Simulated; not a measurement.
ZrSiO4:
```xyz
12
Lattice="-3.3386 3.3386 3.0118 3.3386 -3.3386 3.0118 3.3386 3.3386 -3.0118" Properties=species:S:1:pos:R:3 pbc="T T T"
Zr     0.0000     3.3386     1.5059
Zr     0.0000     0.0000     0.0000
Si     3.3386     0.0000     1.5059
Si     0.0000     0.0000     3.0118
O      3.3386     2.1115    -1.0862
O      4.5657     0.0000     0.4197
O      0.0000     1.2271     1.9256
O      2.1115     0.0000     0.4197
O      3.3386     1.2271     2.5921
O      1.2271     0.0000     4.0980
O      3.3386    -1.2271     2.5921
O      2.1115     3.3386     1.0862
```

Relaxed with PBE. Special points in fractions of this cell's reciprocal vectors: Γ (0.000, 0.000, 0.000); X (0.000, 0.000, 0.500); M (-0.500, 0.500, 0.500); Z (0.453, 0.453, -0.453); Z0 (-0.453, 0.547, 0.453); P (0.250, 0.250, 0.250); N (0.000, 0.500, 0.000).

### Question
List the band energies nearest the valence-band maximum at these points for plane-wave PAW PBE.

### Answer
In eV from the valence-band maximum; about four levels below and three above (degenerate sets whole), none deeper than 8.9 eV; points with the same levels are listed once.

```csv
k,below,above
Γ,-0.56 -0.56 -0.53 0.00,4.80 5.19 5.25 5.25
X,-0.90 -0.90 -0.59 -0.59,4.65 4.65 5.59 5.59
M,-1.07 -1.07 -0.79 -0.79,5.31 5.31 5.65 5.65
Z,-1.00 -1.00 -0.75 -0.75,5.22 5.39 5.60
P,-1.09 -1.09 -0.47 -0.47,4.63 4.63 5.80 5.80
N,-0.95 -0.80 -0.24 -0.20,4.77 4.99 5.65
```

Space group I4_1/amd. The cell was relaxed with PBE under the symmetry of its start. The run is not spin-polarised. Spin–orbit coupling is left out wherever it is not named.

Potentials: the later of the program's two PAW sets.
